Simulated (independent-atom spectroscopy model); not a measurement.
## Angle-resolved photoemission from 0.64 nm Nb₂O₅ on Si

Calculated: angle-resolved photoelectron peak ratio of a uniform film on a substrate, with effective attenuation lengths from TPP-2M inelastic mean free paths (nominal band gaps) corrected for elastic scattering by the single-scattering albedo, Dirac-Hartree-Slater cross sections, magic-angle geometry in the dipole approximation. Angles are from the surface normal. Film Nb₂O₅ (4.13 g/cm³) on Si (2.33 g/cm³), photon energy 9251.7 eV, peaks Nb 2p3/2 (film) and Si 1s (substrate).

Attenuation lengths: 9.52 nm for the film peak in the film, 10.2 nm for the substrate peak in the film and 12.1 nm in the substrate.

The ratio is R = R∞·[1 − exp(−d/(L_f cos θ))]/exp(−d/(L_s cos θ)), with L_f and L_s the first two lengths and R∞ = 0.7965 the ratio of the bulk signals, which holds the third.

```
emission angle (°)  film/substrate ratio
                 0                0.0551
                10                0.0560
                20                0.0588
                30                0.0639
                40                0.0726
                45                0.0789
                50                0.0872
                55                0.0983
```
